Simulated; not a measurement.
Mo2C:
```yaml
crystal:
  lattice:
    - [4.70773, 0.00000, 0.00000]
    - [0.00000, 6.00388, 0.00000]
    - [0.00000, 0.00000, 5.17719]
  atoms:
    - { symbol: Mo, position: [0.24524, 0.87816, 0.07980] }
    - { symbol: Mo, position: [0.75476, 0.12184, 0.92020] }
    - { symbol: Mo, position: [0.25476, 0.62184, 0.57980] }
    - { symbol: Mo, position: [0.74524, 0.37816, 0.42020] }
    - { symbol: Mo, position: [0.74524, 0.62184, 0.92020] }
    - { symbol: Mo, position: [0.25476, 0.37816, 0.07980] }
    - { symbol: Mo, position: [0.75476, 0.87816, 0.42020] }
    - { symbol: Mo, position: [0.24524, 0.12184, 0.57980] }
    - { symbol: C, position: [0.50000, 0.87691, 0.75000] }
    - { symbol: C, position: [0.50000, 0.12309, 0.25000] }
    - { symbol: C, position: [0.00000, 0.62309, 0.25000] }
    - { symbol: C, position: [0.00000, 0.37691, 0.75000] }
```

Relaxed with PBEsol. Special points in fractions of this cell's reciprocal vectors: Γ (0.000, 0.000, 0.000); X (0.500, 0.000, 0.000); S (0.500, 0.500, 0.000); Y (0.000, 0.500, 0.000); Z (0.000, 0.000, 0.500); U (0.500, 0.000, 0.500); R (0.500, 0.500, 0.500); T (0.000, 0.500, 0.500).

List the band energies nearest the Fermi level at these points for plane-wave PAW PBEsol.

In eV from the Fermi level; about four levels below and three above (degenerate sets whole), none deeper than 8.9 eV; points with the same levels are listed once.

```json
[
 {"k": "Γ", "below": "-1.13 -0.77 -0.65 -0.64", "above": "0.56 0.88 0.92"},
 {"k": "X", "below": "-1.02 -1.02 -0.86 -0.86", "above": "0.98 0.98 1.02 1.02"},
 {"k": "S", "below": "-1.24 -1.24 -0.82 -0.82", "above": "0.26 0.26 0.51 0.51"},
 {"k": "Y", "below": "-0.68 -0.68 -0.46 -0.46", "above": "0.17 0.17 0.73 0.73"},
 {"k": "Z", "below": "-1.52 -1.52 -0.44 -0.44", "above": "0.03 0.03 0.34 0.34"},
 {"k": "U", "below": "-0.61 -0.61 -0.61 -0.61", "above": "0.78 0.78 0.78 0.78"},
 {"k": "R", "below": "-0.68 -0.68 -0.68 -0.68", "above": "1.77 1.77 1.77 1.77"},
 {"k": "T", "below": "-2.02 -2.02 -2.02 -2.02", "above": "0.11 0.11 0.11 0.11"}
]
```

Space group Pbcn. The first step of the workflow began from a Materials Project structure, measured or hypothetical; the Crystallography Open Database files this formula in space group No. 60, but the cells were not matched. Its standing as an ambient phase is unchecked. The cell was relaxed with PBEsol under the symmetry of its start; whether a distortion lowers the energy is not shown. The run is not spin-polarised. Spin–orbit coupling is left out wherever it is not named.

Potentials: the earlier of the program's two PAW sets. The files were generated under PBE; for other functionals the program regenerates the frozen cores, and for LDA and PBEsol the local potential too.
